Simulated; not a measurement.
Data:

SnO:
```xyz
4
Lattice="3.2640 0.0000 0.0000 0.0000 3.2640 0.0000 0.0000 0.0000 6.3426" Properties=species:S:1:pos:R:3 pbc="T T T"
Sn     0.0000     1.6320     0.0000
Sn     1.6320     0.0000     3.1713
O      1.6320     1.6320     4.7569
O      1.6320     1.6320     1.5856
```

This is the PBE-relaxed structure.

Task: All from PBE (plane waves, PAW), unless another level is named. Estimate the electronic character.

Result: metallic (no gap).

Task: Predict the density of states at the Fermi level.

Result: 0.04 states/eV per atom (mean over ±0.08 eV).

Task: What about the formation energy from the elements (no fitted shifts)?

Result: -0.93 eV/atom.

Space group P4_2/mmc. A made-up cell: these elements were put on the sites of a structure type; neither database checked (COD, Materials Project) lists it. It is not the phase usual at ambient conditions (space group No. 129). The PBE relaxation kept the symmetry of its start; whether a distortion lowers the energy is not shown. A small band overlap can be real or an error of a semilocal functional. The references are the lowest solids computed at this level, not always the standard phases (solids in place of the gases). Spin–orbit coupling is left out wherever it is not named.

Potentials: the later of the program's two PAW sets.
